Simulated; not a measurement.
LiNbO3:
```cif
data_Li6Nb6O18
_chemical_formula_sum 'Li6 Nb6 O18'
_space_group_name_H-M_alt 'R3c :H'
_space_group_IT_number 161
_space_group_name_Hall 'R 3 -2"c'
_cell_length_a 5.13422
_cell_length_b 5.13422
_cell_length_c 13.82664
_cell_angle_alpha 90.000
_cell_angle_beta 90.000
_cell_angle_gamma 120.000
loop_
_atom_site_label
_atom_site_type_symbol
_atom_site_symmetry_multiplicity
_atom_site_Wyckoff_symbol
_atom_site_fract_x
_atom_site_fract_y
_atom_site_fract_z
_atom_site_occupancy
Li1 Li 6 a 0.00000 0.00000 0.20674 1
Nb1 Nb 6 a 0.00000 0.00000 0.48909 1
O1 O 18 b 0.01070 0.37993 0.25826 1
```
(The calculation used a cell of 10 atoms; values per cell refer to that cell.)

Relaxed at zero pressure with the unnamed program at the PBEsol level (PAW).

Question: The volume is lowered by 9 % and shape and atoms relax at that volume. What pressure results, and how do the axes share the change?

Answer: 13.2 GPa; a -3.3 %, b -3.3 %, c -2.6 %; the energy rises by 36 meV/atom.

Question: The gap sampled on the k-mesh is 3.52 eV before. And after?

Answer: 3.64 eV.

Question: Give the new structure.

Answer: 
Space group R3c, hexagonal axes (No. 161); a = b = 4.9636 Å, c = 13.4619 Å, α = β = 90.00°, γ = 120.00°

| atom | site | symmetry | x | y | z |
|---|---|---|---|---|---|
| Li | 6a | 3. | 0.0000 | 0.0000 | 0.2964 |
| Nb | 6a | 3. | 0.0000 | 0.0000 | 0.0107 |
| O | 18b | 1 | 0.0324 | 0.3503 | 0.0741 |

The table uses an equivalent setting with the polar axis reversed and the origin shifted, so its coordinates can't be compared one by one with those of the starting structure. The phase is kept; no other phase was compared at this pressure.

The PBEsol relaxation kept the symmetry of its start. No spin polarisation was allowed. Spin–orbit coupling is left out wherever it is not named.

Potentials: the earlier of the program's two PAW sets. The files were generated under PBE; for other functionals the program regenerates the frozen cores, and for LDA and PBEsol the local potential too.
